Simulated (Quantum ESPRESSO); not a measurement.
**Quadrupole interaction in Rb$_{2}$HfF$_{6}$ (changed cell)**

```
CELL_PARAMETERS angstrom
      6.07005     0.00000     0.00000
     -3.03503     5.25682     0.00000
      0.00000     0.00000     4.76819
ATOMIC_POSITIONS crystal
  Rb 0.33333 0.66667 0.68563
  Rb 0.66667 0.33333 0.31437
  Hf 0.00000 0.00000 0.00000
  F  0.84161 0.15839 0.77038
  F  0.15839 0.84161 0.22962
  F  0.84161 0.68322 0.77038
  F  0.15839 0.31678 0.22962
  F  0.31678 0.15839 0.77038
  F  0.68322 0.84161 0.22962
```
The cell was made here from a computed Materials Project entry: Rb1 and its equivalents moved by 0.04 Å along (0.00, 0.00, -1.00), space group kept. The parent is Rb2HfF6 in P-3m1; whether this form has been observed was not checked. Stability against distortions was not tested. The run has no spin polarisation.

Convention: |Vzz| is the largest principal value, η_Q = (Vxx − Vyy)/Vzz, |C_Q| = |eQVzz/h|. Cores are frozen. Against all-electron runs on small test molecules, this scheme's |Vzz| missed by −6 to +4 % (−29 % in KF) on F. Rb, Hf had no test against all-electron runs. Spin–orbit coupling is left out, a limit on Hf. Static lattice: thermal averaging is not included.

Quadrupole moments taken as inputs (sizes, barn, from the tables of PySCF and pymatgen): ⁸⁵Rb 0.276, ¹⁷⁷Hf 3.37.

### Question
What do the calculations give at each independent site (field gradients by PBE PAW (JTH datasets; density from pw.x of a modified build of Quantum ESPRESSO, gradients reconstructed from it by a script), 22.5 Ha, k-mesh 4×4×5 through Γ)?

### Answer
| site | site symmetry | Vzz (10²¹ V/m²) | η_Q | ∣C_Q∣ (MHz) |
|---|---|---|---|---|
| Rb (atoms 1, 2) | 3m | -1.38 | 0.00 | 9.21 (⁸⁵Rb) |
| Hf (atom 3) | -3m | 9.63 | 0.00 | 785 (¹⁷⁷Hf) |
| F (atoms 4, 5, 6, 7, 8, 9) | m | 2.40 | 0.38 | – |
